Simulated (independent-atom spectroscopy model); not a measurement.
Calculated thin-foil intensities (RBEB ionisation, xraylib yields and rates) for an ideal detector. Only a fixed set of main lines is modelled (Kα, Kβ; from Sc Lℓ, Lη, Lα, Lβ1-4,6,15, Lγ1-3; from Gd Mα and Mβ, which are rough), and Siegbahn partners within 80 eV are merged at their weighted mean. Lines under 0.5 % are left out. Conditions: 60 keV beam, spectrum up to 20 keV.

Question: Every element of the compound shows at least one peak. Which elements are present, and in what ratio?

| energy (keV) | relative intensity |
| --- | --- |
| 2.503 | 2.0 |
| 2.660 | 0.58 |
| 2.838 | 52.5 |
| 2.990 | 19.4 |
| 3.062 | 4.5 |
| 3.172 | 4.3 |
| 3.329 | 1.6 |
| 3.553 | 0.78 |
| 4.121 | 3.9 |
| 4.529 | 1.2 |
| 4.649 | 100.0 |
| 5.042 | 43.7 |
| 5.062 | 6.6 |
| 5.143 | 10.2 |
| 5.212 | 0.89 |
| 5.384 | 16.3 |
| 5.792 | 7.3 |
| 6.069 | 3.9 |

In this model the signal per atom, relative to the largest, is 1.00 for the peak at 2.838, 0.816 for the peak at 4.649.

Answer: La₇Pd₃. Assignments: 2.503 Pd Lℓ, 2.660 Pd Lη, 2.838 Pd Lα1,2, 2.990 Pd Lβ1, 3.062 Pd Lβ3,4, 3.172 Pd Lβ2,15, 3.329 Pd Lγ1, 3.553 Pd Lγ2,3, 4.121 La Lℓ, 4.529 La Lη, 4.649 La Lα1,2, 5.042 La Lβ1, 5.062 La Lβ4, 5.143 La Lβ3, 5.212 La Lβ6, 5.384 La Lβ2,15, 5.792 La Lγ1, 6.069 La Lγ2,3. Intensity over signal per atom gives Pd 52.5/1.00 ≈ 52, La 100.0/0.816 ≈ 120, in the ratio 3 : 7.
